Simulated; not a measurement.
AlN (rock salt, Fm-3m) at seven volumes, PBE+D3(BJ) in a plane-wave PAW code, scaled uniformly. One row is withheld.

```csv
V (Å³/atom),P (GPa),gap on the k-mesh (eV)
7.474,30.09,5.10
7.721,18.53,5.17
7.967,8.58,4.99
8.214,0.00,4.69
8.460,-7.38,4.40
8.706,?,?
8.953,-19.20,3.88
```

Fit the shown pressures and predict the withheld one.

P = (3/2)B₀(x^(7/2) − x^(5/2))[1 + (3/4)(B′ − 4)(x − 1)] with x = (V₀/V)^(2/3). Least squares on the six rows gives V₀ = 8.214 Å³/atom, B₀ = 264 GPa, B′ = 3.96. At V = 8.706, x = 0.9620 and P = -13.69 GPa. The run itself gave -13.74 GPa.

Do the same for the gap.

A parabola in y = ln(V/V₀) gives E_g = 4.73 + (-7.6)y + (-31)y² eV; at y = 0.0582 that is 4.18 eV. The run gave 4.13 eV, so a single parabola does not describe these gaps well. They rise and then fall with volume, and the band edges may move to other bands or points on the way.

This is a known high-pressure phase of the composition, computed here with static nuclei, at pressures from 30.09 down to -19.20 GPa. Symmetry was held in the PBE+D3(BJ) relaxation; whether a distortion lowers the energy is not shown. The relaxation started from a trigonal structure, not from rock salt, and the volume moved by -38 % on the way.

Potentials: the later of the program's two PAW sets.
